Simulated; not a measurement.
Question: Each is relaxed and computed with DFT-PBEsol with PAW potentials. Which is the only one with a gap?
A) AlP, NiAs type
B) AlGaP2, P-4m2 (Al on 1c, Ga on 1a, P on 2g)
C) Ga2BiAs, R3m (Ga on 3a, Ga on 3a, Bi on 3a, As on 3a)
D) GaP, rock salt

Answer: B, AlGaP2, P-4m2 (Al on 1c, Ga on 1a, P on 2g). AlGaP2: gap 1.46 eV (indirect); AlP: metal; Ga2BiAs: metal; GaP: metal. Typed or built starts, not in the databases checked: AlP, NiAs type; GaP, rock salt. Not the usual ambient phase: AlP, NiAs type; GaP, rock salt. Standing as an ambient phase not checked: AlGaP2, P-4m2 (Al on 1c, Ga on 1a, P on 2g); Ga2BiAs, R3m (Ga on 3a, Ga on 3a, Bi on 3a, As on 3a). Perhaps ordered models of mixed-site phases: AlGaP2, P-4m2 (Al on 1c, Ga on 1a, P on 2g). All cells were relaxed under the symmetry of their starts (and spin orders); stability against distortions was not tested throughout. Scalar-relativistic: spin–orbit coupling is off unless named, which matters more the heavier the elements.

Potentials: the later of the program's two PAW sets.
